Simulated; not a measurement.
The relaxed structure here is a generated cell of TaN: the first start was made by placing the elements on the sites of a structure type, and the end was not matched to a known phase here, so it may be hypothetical. Known forms of TaN include space group No. 225.

One stationary structure of TaN. Space group Pmmn (No. 59). The numbers are results of r2SCAN (plane waves to 500 eV, PAW, scalar-relativistic), not measurements.

Space group Pmmn, origin choice 1 (No. 59); a = 3.049 Å, b = 4.323 Å, c = 3.229 Å, α = β = γ = 90.00°

| atom | site | symmetry | x | y | z |
|---|---|---|---|---|---|
| Ta | 2a | mm2 | 0.0000 | 0.0000 | 0.1954 |
| N | 2b | mm2 | 0.0000 | 0.5000 | 0.3020 |

| Property | Value |
|---|---|
| Volume per atom | 10.64 Å³ |
| Band gap | no gap (metallic) |
| Density of states at the Fermi level | about 0.37 states/eV/atom (0.05 eV Fermi–Dirac broadening, 15×11×14 k-mesh) |
| Shortest distances | N–Ta 2.19 Å; Ta–Ta 2.93 Å; N–N 2.94 Å |
| k-mesh | 15×11×14 |

Band energies at high-symmetry points (eV from the Fermi level; labels of this space group; no spin-orbit coupling), from −5 eV up to 1.1 eV:

| point | energies |
|---|---|
| Γ | -4.32 -3.87 -3.69 -3.43 -1.69 -1.62 -1.52 0.70 |
| X | -1.26 -1.26 |
| S | – |
| Y | -4.95 -4.95 -4.55 -4.55 -3.73 -3.73 |
| Z | -4.78 -0.23 -0.21 0.58 |
| U | -4.53 -4.53 -3.82 -3.82 |
| R | 0.08 0.08 0.31 0.31 |
| T | – |

No spin polarisation in the result.

The run could not lose the symmetry of its start: the end is stationary, and may be a saddle point rather than a minimum.
